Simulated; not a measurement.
# Settings compared: Hg5Se

Input:

```yaml
crystal:
  lattice:
    - [0.0, 4.203855, 4.203855]
    - [4.203855, 0.0, 4.203855]
    - [4.203855, 4.203855, 0.0]
  atoms:
    - { symbol: Se, position: [0.0, 0.0, 0.0] }
    - { symbol: Hg, position: [0.625, 0.625, 0.625] }
    - { symbol: Hg, position: [0.125, 0.625, 0.625] }
    - { symbol: Hg, position: [0.625, 0.625, 0.125] }
    - { symbol: Hg, position: [0.625, 0.125, 0.625] }
    - { symbol: Hg, position: [0.25, 0.25, 0.25] }
  symmetry: { tolerance: 0.0003 }
kpoints:
  mp_grid: { grid: [4, 4, 4], shift: [0, 0, 0] }
magnetization:
  spin_polarized: false
scf:
  occupations: { method: gaussian, width: 0.0526 }
hamiltonian:
  pseudopotentials: { kind: paw }
  xc: r2scan
basis:
  ecutwfc: 500
output:
  forces: true
  stress: true
  eigenvalues: true
```

Run with:

```bash
dft run input.yaml --threads 1 --pin off --max-ram 2560MiB --backend cpu --events-out ev --progress --plain --runs-dir out
```

Origin of the cell: a known structure type with other elements, at an estimated volume, so it need not be a known compound.

Output of this run (shortened):

```
Pseudopotentials: kind: paw
Pseudopotential: Se, paw, valence charge 16, recommended cutoff 500 eV (meta_gga), Se.paw
Pseudopotential: Hg, paw, valence charge 20, recommended cutoff 500 eV (meta_gga), Hg.paw
Functional definition: r2SCAN
  exchange = r2scan_x(k0 = k0, k1 = k1, a1 = a1)
  correlation = r2scan_c
Crystal: 6 atoms, lattice volume = 148.584 Å³
Basis set: ecut = 500 eV, 3719 PW (Γ), exchange–correlation on 180×180×180 points (64 copies of the dense FFT grid, shifted against one another)
Bands: 70, of which v1, the nominal top of the filled ones, is band 58 counted from 1 (57 counted from 0)
Symmetry: 24 space group operations
Space group: F-43m (ITA 216), of the structure as read, at distance tolerance 1.6e-3 Å
[… 7 lines left out …]
Initial density: superposition of atomic densities (neutral atoms: chi_scale 0, normalization atom), corrected by the library's trained network
Functional: x = r2scan, c = r2scan; τ floored in thin density (d = 2e-4 eV/Å³)
SCF iter   1: F=—  HF=-74615.877781 eV  Δρ=8.25e-3  dr2=1.15e-1  dr2_τ=1.90e-2  defer=5
SCF iter   2: F=—  HF=-74615.857264 eV  Δρ=4.19e-3  dr2=2.82e-2  dr2_τ=2.35e-3  defer=36
SCF iter   3: F=—  HF=-74615.852651 eV  Δρ=1.24e-3  dr2=2.44e-3  dr2_τ=5.92e-5  defer=36
SCF iter   4: F=—  HF=-74615.853121 eV  Δρ=3.92e-4  dr2=3.61e-4  dr2_τ=3.20e-5  defer=36
SCF iter   5: F=—  HF=-74615.853056 eV  Δρ=1.73e-4  dr2=4.47e-5  dr2_τ=2.57e-6  defer=36
SCF iter   6: F=—  HF=-74615.853292 eV  Δρ=5.48e-5  dr2=1.01e-5  dr2_τ=4.49e-7  defer=36
SCF iter   7: F=—  HF=-74615.853293 eV  Δρ=1.98e-5  dr2=1.17e-6  dr2_τ=2.05e-8  defer=36
SCF iter   8: F=—  HF=-74615.853293 eV  Δρ=6.98e-6  dr2=1.12e-7  dr2_τ=4.82e-9  defer=36
SCF iter   9: F=-74615.853293 eV  HF=-74615.853293 eV  Δρ=1.27e-6  dr2=3.39e-9  dr2_τ=3.33e-10
SCF 1 converged in 9 iterations: F = -74615.853293 eV  dr2 = 3.39e-9
SCF converged after 9 iterations
Free energy (F): -74615.853293 eV
Harris-Foulkes:  -74615.853293 eV  (|F-HF|=0.00e0)
Internal energy: -74615.832474 eV  (E = F + TS)
E sigma→0 (E₀):  -74615.842884 eV
Entropy (-TS):   -0.020819 eV (-3.470 meV/atom)
Fermi energy:    12.561971 eV
--- Per-component energies (eV) ---
  E_band       = -2554.081000
  E_kinetic    = 3141.512757
  E_local      = -15684.517957  (includes V_loc(G=0)·N_el)
  E_nonlocal   = -223.730036
  E_hartree    = 6882.521613
  E_xc         = -1138.852498
  E_vxc        = -1553.787479  (∫ρ·V_xc dr)
  E_paw        = -51785.809978  (= ΣΔE_a)
  E_vpaw       = -2104.050825  (= ΣTr[D̂ρ^β])
  E_aug_tail   = 0.001632  (compensation charges beyond the density's cutoff)
  E_vtau       = 105.445807  (kinetic-family band-sum trace: ∫τ·v_τ [+ j·A + Jᵃ·Aᵃ] dr)
  E_ewald      = -15804.448598
  E_core_change = -2.509409  (= ΣΔE_core)
  E_smearing   = -0.020819  (= −TS)
  Σ components = -74615.853293   (vs F -74615.853293, Δ=0.00e0)
--- Forces (eV/Å), atoms counted from 1 ---
  atom   1  Se     0.000000    -0.000000     0.000000
  atom   2  Hg    -0.009062    -0.009062    -0.009062
  atom   3  Hg    -0.009062     0.009062     0.009062
  atom   4  Hg     0.009062     0.009062    -0.009062
  atom   5  Hg     0.009062    -0.009062     0.009062
  atom   6  Hg     0.000000    -0.000000    -0.000000
  max |Σ_I F_I| component: 7.72e-17 eV/Å
--- Stress (GPa, compression-positive) ---
        1.571940       0.000000       0.000000
       -0.000000       1.571940       0.000000
       -0.000000       0.000000       1.571940
  P = ⅓ Tr σ = 1.5719 GPa (15.719 kbar)
```

The same input was run again with these changes:

1. `crystal.symmetry` { tolerance: 0.0003 } → { detect: false }; `scf.mixing.preconditioner` default → kerker_dos
2. `scf.mixing.algorithm` default → msr1; `scf.mixing.beta` default → 0.3; `scf.mixing.ndim` default → 16; `scf.algorithm` default → direct_min
3. `scf.algorithm` default → density_mixing; `crystal.symmetry` { tolerance: 0.0003 } → { detect: false }; `scf.mixing.preconditioner` default → none
4. `scf.occupations` { method: gaussian, width: 0.0526 } → { method: methfessel_paxton, width: 1.0 }; `scf.max_iter` default → 60

```json
{"run": "base", "end": "converged", "SCF iterations": "9", "P (GPa)": "1.57", "max force component (eV/Å)": "0.009", "moment (μB)": "–", "ΔE(σ→0) (meV/atom)": "0"}
{"run": "1", "end": "converged", "SCF iterations": "12", "P (GPa)": "1.57", "max force component (eV/Å)": "0.009", "moment (μB)": "–", "ΔE(σ→0) (meV/atom)": "0.00"}
{"run": "2", "end": "converged", "SCF iterations": "6", "P (GPa)": "1.57", "max force component (eV/Å)": "0.009", "moment (μB)": "–", "ΔE(σ→0) (meV/atom)": "0.00"}
{"run": "3", "end": "converged", "SCF iterations": "9", "P (GPa)": "1.57", "max force component (eV/Å)": "0.009", "moment (μB)": "–", "ΔE(σ→0) (meV/atom)": "0.00"}
{"run": "4", "end": "converged", "SCF iterations": "8", "P (GPa)": "1.58", "max force component (eV/Å)": "0.030", "moment (μB)": "–", "ΔE(σ→0) (meV/atom)": "-25.08"}
```

Energies are compared only where functional, datasets, charge and starting cell are the same.

Not properties of the system: run 4 (a smearing of electronvolts).

Caveats of the base run: no spin-orbit coupling, though heavy elements are present; the k mesh is coarse if the cell is a metal.

Run 4: wide smearing.

The base run ran for 23 s of wall time on 1 CPU thread(s) of a shared host, from the program's own first density.
